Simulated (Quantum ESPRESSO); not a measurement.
# MgS (P6₃mc) under strain

```
CELL_PARAMETERS angstrom
      4.03462     0.00000     0.00000
     -2.01731     3.49408     0.00000
      0.00000     0.00000     6.43229
ATOMIC_POSITIONS crystal
  Mg 0.66667 0.33333 0.49608
  Mg 0.33333 0.66667 0.99608
  S  0.33333 0.66667 0.37891
  S  0.66667 0.33333 0.87891
```
The cell was made here from a computed Materials Project entry: atoms relaxed in the unchanged cell (PBE without dispersion, pw.x of a modified build of Quantum ESPRESSO, symmetry kept). The parent is MgS in P6₃mc; whether this form has been observed was not checked. Stability against distortions was not tested.

The last row's change in full: strained by +2 % along the unique axis and by -1 % across it, atoms relaxed (PBE, pw.x of Quantum ESPRESSO); the other rows go along the same path.

Method: field gradients by a PBE PAW density (pw.x of Quantum ESPRESSO, JTH datasets) with the all-electron reconstruction of Petrilli and co-workers, 20 Ha, k-mesh 6×6×4 through Γ. Values are those of the named site's first atom. Cores are frozen. Against all-electron runs on small test molecules, this scheme's |Vzz| missed by −3 % on S. Mg had no test against all-electron runs.

Unchanged cell: Vzz Mg (a.u.) = 0.023, Vzz S (a.u.) = -0.021.

Question: How do these values move along the path (axial strain (%): -2, +2)?

Answer: 
| axial strain (%) | Vzz Mg (a.u.) | Vzz S (a.u.) |
|---|---|---|
| -2 | 0.029 | -0.077 |
| 0 | 0.023 | -0.021 |
| +2 | 0.013 | 0.042 |

As single numbers, gradients under 0.02 a.u. lie near what cutoff and mesh leave (some 0.003 a.u. in our sweeps); these rows share cutoff and mesh counts, so their differences are steadier.
